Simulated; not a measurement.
**Question.** C in space group R-3m (No. 166; C on 6c, C on 6c) is relaxed with r²SCAN+D4 in a plane-wave PAW code. What lattice parameters of the conventional cell result?

**Answer.** a = 2.453 Å, c = 20.903 Å.

**Question.** Give the free coordinates with the occupied sites.

**Answer.** In one choice of origin and axes:

| atom | site | symmetry | x | y | z |
|---|---|---|---|---|---|
| C | 6c | 3m | 0.0000 | 0.0000 | 0.0810 |
| C | 6c | 3m | 0.0000 | 0.0000 | 0.2523 |

**Question.** Is it a metal or does it have a gap at this level?

**Answer.** No gap at this level.

The first step of the workflow began from a Materials Project structure, measured or hypothetical; the Crystallography Open Database files this formula in space group No. 166, but the cells were not matched. It is not the phase usual at ambient conditions (space group No. 194, 227). Symmetry was held in the r²SCAN+D4 relaxation; its stability against distortions is not shown here.

Potentials: the later of the program's two PAW sets.
